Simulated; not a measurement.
Zr2B: settings compared

Run with:

```bash
dft run input.yaml --threads 1 --pin off --max-ram 2560MiB --backend cpu --events-out ev --progress --plain --runs-dir out
```

The input file (plane waves):

```yaml
crystal:
  lattice:
    - [0.027076, -0.131306, 4.791603]
    - [3.15767, -3.179679, 2.494703]
    - [3.193735, 3.242821, -2.460887]
  atoms:
    - { symbol: Zr, position: [0.655752, 0.491298, 0.805748] }
    - { symbol: Zr, position: [0.150651, 0.183343, 0.484362] }
    - { symbol: Zr, position: [0.335258, 0.507948, 0.182344] }
    - { symbol: Zr, position: [0.857542, 0.811747, 0.497266] }
    - { symbol: B, position: [0.244836, 0.006117, 0.991038] }
    - { symbol: B, position: [0.74711, 0.992541, 0.989461] }
kpoints:
  mp_grid: { grid: [5, 4, 4], shift: [0.0, 0.0, 0.0] }
magnetization:
  spin_polarized: false
scf:
  occupations: { method: gaussian, width: 0.0179 }
hamiltonian:
  pseudopotentials: { kind: paw }
  xc: r2scan
basis:
  ecutwfc: 500
output:
  forces: true
  stress: true
  eigenvalues: true
```

Origin of the cell: a cell with some sites substituted, so it need not be a known compound.

Output of this run (shortened):

```
Pseudopotentials: kind: paw
Pseudopotential: Zr, paw, valence charge 12, recommended cutoff 500 eV (meta_gga), Zr.paw
Pseudopotential: B, paw, valence charge 3, recommended cutoff 500 eV (meta_gga), B.paw
Functional definition: r2SCAN
  exchange = r2scan_x(k0 = k0, k1 = k1, a1 = a1)
  correlation = r2scan_c
Crystal: 6 atoms, lattice volume = 95.650 Å³
Basis set: ecut = 500 eV, 2437 PW (Γ), exchange–correlation on 144×160×160 points (64 copies of the dense FFT grid, shifted against one another)
Bands: 33, of which v1, the nominal top of the filled ones, is band 27 counted from 1 (26 counted from 0)
Symmetry: 1 space group operations
Space group: P1 (ITA 1), of the structure as read, at distance tolerance 4.6e-5 Å
[… 7 lines left out …]
Initial density: superposition of atomic densities (neutral atoms: chi_scale 0, normalization atom), corrected by the library's trained network
Functional: x = r2scan, c = r2scan; τ floored in thin density (d = 2e-4 eV/Å³)
SCF iter   1: F=—  HF=-17094.168448 eV  Δρ=8.07e-3  dr2=4.48e-2  dr2_τ=1.45e-1
SCF iter   2: F=—  HF=-17094.363762 eV  Δρ=5.28e-3  dr2=1.97e-2  dr2_τ=6.88e-4  defer=65
SCF iter   3: F=—  HF=-17094.365822 eV  Δρ=7.98e-4  dr2=1.16e-3  dr2_τ=2.61e-4  defer=65
SCF iter   4: F=—  HF=-17094.366059 eV  Δρ=3.46e-4  dr2=1.79e-4  dr2_τ=7.97e-6  defer=65
SCF iter   5: F=—  HF=-17094.366083 eV  Δρ=1.03e-4  dr2=1.81e-5  dr2_τ=3.08e-6  defer=65
SCF iter   6: F=—  HF=-17094.366083 eV  Δρ=3.81e-5  dr2=1.56e-6  dr2_τ=1.64e-7  defer=65
SCF iter   7: F=—  HF=-17094.366084 eV  Δρ=1.14e-5  dr2=1.41e-7  dr2_τ=5.55e-9  defer=65
SCF iter   8: F=-17094.366084 eV  HF=-17094.366084 eV  Δρ=3.91e-6  dr2=1.54e-8  dr2_τ=5.39e-10
SCF 1 converged in 8 iterations: F = -17094.366084 eV  dr2 = 1.54e-8
SCF converged after 8 iterations
Free energy (F): -17094.366084 eV
Harris-Foulkes:  -17094.366084 eV  (|F-HF|=6.55e-10)
Internal energy: -17094.364593 eV  (E = F + TS)
E sigma→0 (E₀):  -17094.365338 eV
Entropy (-TS):   -0.001491 eV (-0.248 meV/atom)
Fermi energy:    14.714770 eV
--- Per-component energies (eV) ---
  E_band       = -305.078365
  E_kinetic    = 1428.887332
  E_local      = -2360.924482  (includes V_loc(G=0)·N_el)
  E_nonlocal   = 341.937505
  E_hartree    = 745.173743
  E_xc         = -687.137798
  E_vxc        = -929.120378  (∫ρ·V_xc dr)
  E_paw        = -12044.242719  (= ΣΔE_a)
  E_vpaw       = -329.862287  (= ΣTr[D̂ρ^β])
  E_aug_tail   = 0.000037  (compensation charges beyond the density's cutoff)
  E_vtau       = 53.658523  (kinetic-family band-sum trace: ∫τ·v_τ [+ j·A + Jᵃ·Aᵃ] dr)
  E_ewald      = -4517.362359
  E_core_change = -0.695851  (= ΣΔE_core)
  E_smearing   = -0.001491  (= −TS)
  Σ components = -17094.366084   (vs F -17094.366084, Δ=0.00e0)
--- Forces (eV/Å), atoms counted from 1 ---
  atom   1  Zr     1.089083     0.715755     0.176271
  atom   2  Zr    -0.497577     1.061731     0.126840
  atom   3  Zr    -1.307149    -0.719252     0.275977
  atom   4  Zr     0.656242    -1.120326    -0.683168
  atom   5  B     -0.101657     0.232050     0.220594
  atom   6  B      0.161050    -0.169964    -0.116511
  max |Σ_I F_I| component: 8.70e-6 eV/Å
--- Stress (GPa, compression-positive) ---
       -0.187032      -1.757039      -1.082092
       -1.757039       1.917820       4.637994
       -1.082092       4.637994      12.358734
  P = ⅓ Tr σ = 4.6965 GPa (46.965 kbar)
```

The same input was run again with these changes:

1. `scf.convergence.dr2_threshold` default → 1.0e-09; `hamiltonian.hubbard` default → { sites: [{ species: Zr, l: d, u_eff: 8.0 }], double_counting: fll }
2. `basis.ecutrho_ratio` default → 12
3. `accuracy` default → medium
4. `basis.ecutwfc` 500 → "80 eV"; `scf.max_iter` default → 60

```tsv
run	end	SCF iterations	P (GPa)	max force component (eV/Å)	moment (μB)	ΔE(σ→0) (meV/atom)
base	converged	8	4.70	1.307	–	0
1	cut by time	31	–	–	–	–
2	converged	8	4.70	1.307	–	0.00
3	converged	8	4.70	1.307	–	0.00
4	converged	11	79.15	1.929	–	44229.01
```

Energies are compared only where functional, datasets, charge and starting cell are the same.

Not properties of the system: run 4 (a cutoff far too low).

Caveats of the base run: no moments, though an odd count or open d shells may carry them; the k mesh is coarse if the cell is a metal.

Run 4: the cutoff lies below the datasets' advice.

Time of the base run: 63 s of wall time on 1 CPU thread(s) of a shared host, from the program's own first density.
